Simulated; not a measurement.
The relaxed structure here is a generated cell of InSb: the first start was made by placing the elements on the sites of a structure type, and the end was not matched to a known phase here, so it may be hypothetical. Known forms of InSb include space group No. 216.

A relaxed structure of InSb. Space group Immm (No. 71). The numbers are results of PBEsol (plane waves to 420 eV, PAW, scalar-relativistic), not measurements.

Space group Immm (No. 71); a = 3.231 Å, b = 5.487 Å, c = 6.010 Å, α = β = γ = 90.00°

```tsv
atom	site	symmetry	x	y	z
In	2d	mmm	0.0000	0.5000	0.0000
Sb	2b	mmm	0.5000	0.0000	0.0000
```
(The calculation used a cell of 2 atoms; values per cell refer to that cell.)

* **Volume per atom**: 26.64 Å³
* **Band gap**: no gap (metallic)
* **Density of states at the Fermi level**: about 0.40 states/eV/atom (0.05 eV Fermi–Dirac broadening, 12×12×16 k-mesh)
* **Shortest distances**: In–Sb 3.01 Å; Sb–Sb 3.23 Å; In–In 3.23 Å
* **k-mesh**: 12×12×16

No spin polarisation in the result.

The run could not lose the symmetry of its start: the end is stationary, and may be a saddle point rather than a minimum.
